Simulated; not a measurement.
# MgTi₂Tl₂P₂S₁₀, one structure, two calculations

Cell: a Materials Project structure (computed, not necessarily an observed phase).

```
CELL_PARAMETERS angstrom
6.62105 0.00000 0.00000
-0.01158 7.06671 0.00000
-2.36483 -3.45253 9.24115
ATOMIC_POSITIONS crystal
Mg 0.99933 0.63727 0.99974
Ti 0.50021 0.27700 0.00124
Ti 0.49951 0.71106 0.00118
Tl 0.71321 0.71012 0.45155
Tl 0.28686 0.26248 0.54895
P 0.28427 0.87391 0.73703
P 0.71521 0.13200 0.26595
S 0.17063 0.64731 0.80238
S 0.32910 0.55797 0.12879
S 0.40421 0.07001 0.15274
S 0.59549 0.92301 0.85010
S 0.16473 0.14459 0.81849
S 0.76675 0.23165 0.48109
S 0.66907 0.43235 0.87230
S 0.23402 0.76792 0.52202
S 0.82802 0.84123 0.19696
S 0.83439 0.32641 0.18685
```

Atom numbers follow the list; atoms alike are taken as one site, whose name carries the number of the first.

First run. Level of theory: DFT, PBE, plane waves and PAW, scalar-relativistic, collinear spin, 420 eV cutoff, Γ-centred 5×4×3 k-points, Fermi–Dirac smearing 0.02 eV. Start moments as typed (μB): 1 on each Ti, none on the rest.

| site | atom | V_zz (10²¹ V/m²) | η | m (μB) |
| --- | --- | --- | --- | --- |
| Mg | 1 | -2.19 | 0.68 | 0.01 |
| Ti2 | 2 | 2.91 | 0.04 | 0.61 |
| Ti3 | 3 | 2.61 | 0.57 | 0.70 |
| Tl4 | 4 | -5.41 | 0.41 | 0.01 |
| Tl5 | 5 | -5.38 | 0.69 | 0.01 |
| P6 | 6 | -2.84 | 0.99 | 0.02 |
| P7 | 7 | 2.91 | 0.97 | 0.02 |
| S8 | 8 | 15.23 | 0.12 | 0.00 |
| S9 | 9 | 2.10 | 0.62 | 0.00 |
| S10 | 10 | 15.92 | 0.18 | -0.01 |
| S12 | 12 | 16.39 | 0.07 | 0.00 |
| S14 | 14 | 2.01 | 0.55 | 0.00 |
| S16 | 16 | 15.15 | 0.13 | 0.00 |
| S17 | 17 | 16.33 | 0.07 | 0.00 |

Second run. The same atoms and settings, except that the mesh is 5×5×4 and the Fermi–Dirac smearing is 0.05 eV.

Question: Given the first result, estimate the second.

Answer: 

| site | atom | V_zz | η | change of V_zz | m (μB) |
| --- | --- | --- | --- | --- | --- |
| Mg | 1 | -2.19 | 0.68 | 0.00 | 0.01 |
| Ti2 | 2 | 2.79 | 0.07 | -0.12 | 0.61 |
| Ti3 | 3 | 2.66 | 0.35 | +0.05 | 0.70 |
| Tl4 | 4 | -5.43 | 0.39 | -0.02 | 0.01 |
| Tl5 | 5 | -5.39 | 0.67 | -0.01 | 0.01 |
| P6 | 6 | -2.84 | 0.99 | 0.00 | 0.02 |
| P7 | 7 | 2.91 | 0.97 | 0.00 | 0.02 |
| S8 | 8 | 15.21 | 0.12 | -0.02 | 0.00 |
| S9 | 9 | 2.11 | 0.60 | +0.01 | 0.00 |
| S10 | 10 | 15.92 | 0.18 | 0.00 | -0.01 |
| S12 | 12 | 16.45 | 0.07 | +0.06 | 0.00 |
| S14 | 14 | 2.02 | 0.54 | +0.01 | 0.00 |
| S16 | 16 | 15.14 | 0.13 | -0.01 | 0.00 |
| S17 | 17 | 16.41 | 0.07 | +0.08 | 0.00 |

The largest change of V_zz is on Ti2, from 2.91 to 2.79. The whole tensor moves most on Ti3, by 0.38 along its most changed direction. In per cent, |V_zz| changes by 0 on Mg, -4 to +2 on Ti, 0 on Tl, 0 on P, 0 to +1 on S (all sites that start above 2). Where |V_zz| stays above 0.1, η moves most on Ti3, from 0.57 to 0.35. The table leaves out 3 of the 17 sites, with |V_zz| up to 17.01; their tensors move by 0.06 at most along any direction. The statements above cover all sites.

Spin–orbit coupling is left out, which by the program's warning shifts gradients at and beside heavy atoms such as Tl by some per cent, and by up to a factor of two. Semilocal functionals can leave a metal where correlation in the d or f shell opens a gap in the real compound, and that would change the values at and beside Ti. All moments are parallel here, as the start or the cell imposes; many such compounds order antiparallel, where fields and spin densities carried over to other atoms largely cancel. The magnetic order is the one that the run reached from its start moments, not necessarily the measured one (the real compound may not order at all).

Of two timed runs behind this (inputs of 17 atoms), the shorter needed 8.5 min of wall time and the longer 14 min, on 2 threads of Intel Xeon at 2.5 GHz (Skylake/Cascade Lake). Launch command: `dft run input.yaml --threads 2 --pin off --max-ram 5120MiB --backend cpu --events-out ev --progress --plain --runs-dir out`. The hosts were shared with other jobs. The program was a development build.
